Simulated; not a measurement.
According to the unnamed program at the PBE level (PAW), CdIn$_{2}$O$_{4}$ in the spinel structure (Fd-3m) relaxes to a = 9.316 Å. Cd has 4 nearest neighbours from 2.23 Å (tetrahedral); In has 6 nearest neighbours from 2.21 Å (octahedral); O has 4 nearest neighbours from 2.21 Å (tetrahedral). Against the elements it lies at -1.42 eV/atom, with no fitted shifts.

The Kohn–Sham gap is 0.92 eV (indirect). The valence maximum lies at L and the conduction minimum at Γ. Gap from PBE with spin–orbit coupling: 0.91 eV. Electrons at the band edge weigh 0.15 mₑ (isotropic).

The bulk modulus is 126 GPa.

The cell was relaxed with PBE under the symmetry of its start. The references are the lowest solids computed at this level, not always the standard phases (solids in place of the gases). Spin–orbit coupling is left out wherever it is not named.

Potentials: the later of the program's two PAW sets.
